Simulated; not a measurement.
**TaS2 (CdI2 type), map of one atom of the cell**

Relaxed TaS$_{2}$ (CdI2 type):

```yaml
crystal:
  lattice:
    - [3.36644, 0.00000, 0.00000]
    - [-1.68322, 2.91543, 0.00000]
    - [0.00000, 0.00000, 5.95434]
  atoms:
    - { symbol: Ta, position: [0.00000, 0.00000, 0.00000] }
    - { symbol: S, position: [0.33333, 0.66667, 0.25511] }
    - { symbol: S, position: [0.66667, 0.33333, 0.74489] }
```

In this cell atom 3 (S, nearest neighbour Ta at 2.467 Å; its periodic images, 3.4 Å or more away, move with it) is moved by u·(1.000, 0.000, 0.000) + v·(0.000, 0.000, 1.000); the rest is frozen.

These are r2SCAN+rVV10 (plane waves to 500 eV, PAW, scalar-relativistic) values and carry that method's errors. k mesh 13×13×7 (Γ-centred), Fermi-Dirac smearing 0.05 eV. Energies are smeared free energies. Stress and pressure are positive under compression. Points where atoms come too close for the PAW data are left out (x in tables, blank in figures). With partly filled bands, energies and forces of such displacements shift with the k mesh and the smearing. Spin-orbit coupling is left out, though Ta is heavy. TaS2 is run without spin polarisation. TaS2 was relaxed with its symmetry unable to fall. The zero of ΔE is the undisplaced structure. Axes are in Å.

ΔE (eV/cell), with u across and v down:

| v \ u | -0.620 | -0.310 | 0.000 | 0.310 | 0.620 |
|---|---|---|---|---|---|
| -0.620 | 1.998 | 1.946 | 1.929 | 1.946 | 1.998 |
| -0.310 | 1.022 | 0.705 | 0.593 | 0.705 | 1.022 |
| 0.000 | 1.259 | 0.314 | 0.000 | 0.314 | 1.259 |
| 0.310 | x | 1.430 | 0.771 | 1.430 | x |
| 0.620 | x | x | 3.109 | x | x |

P (GPa), with u across and v down:

```tsv
v \ u	-0.620	-0.310	0.000	0.310	0.620
-0.620	-11.4	-13.3	-14.1	-13.3	-11.4
-0.310	-4.6	-8.5	-9.9	-8.5	-4.6
0.000	10.4	2.7	0.0	2.7	10.4
0.310	x	21.3	16.7	21.3	x
0.620	x	x	39.1	x	x
```

Key numbers:

Lowest place on the grid: u = 0.000 Å, v = 0.000 Å (0 meV/cell).

The 25 points together took around 50 core-minutes (rough).

(For displaced atoms, the force is minus the slope of the energy, and its curvature is a force constant, which sets phonon frequencies.)
